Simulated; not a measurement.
Question: NbSi2 in space group P6_422 (No. 181; Si on 6i, Nb on 3c) is relaxed with plane-wave PAW PBE. What lattice parameters of the conventional cell result?

Answer: a = 4.813 Å, c = 6.613 Å.

Question: Give the free coordinates with the occupied sites.

Answer: In one choice of origin and axes:

```tsv
atom	site	symmetry	x	y	z
Si	6i	..2	0.1591	0.3182	0.0000
Nb	3c	222	0.5000	0.0000	0.0000
```

Question: Is it a metal or does it have a gap at this level?

Answer: No gap at this level.

The workflow started from an entry of the Crystallography Open Database (COD), which files this formula under 2 space groups. Its standing as an ambient phase is unchecked. The cell was relaxed with PBE under the symmetry of its start; whether a distortion lowers the energy is not shown. The run is not spin-polarised. Spin–orbit coupling is left out wherever it is not named.

Potentials: the later of the program's two PAW sets.
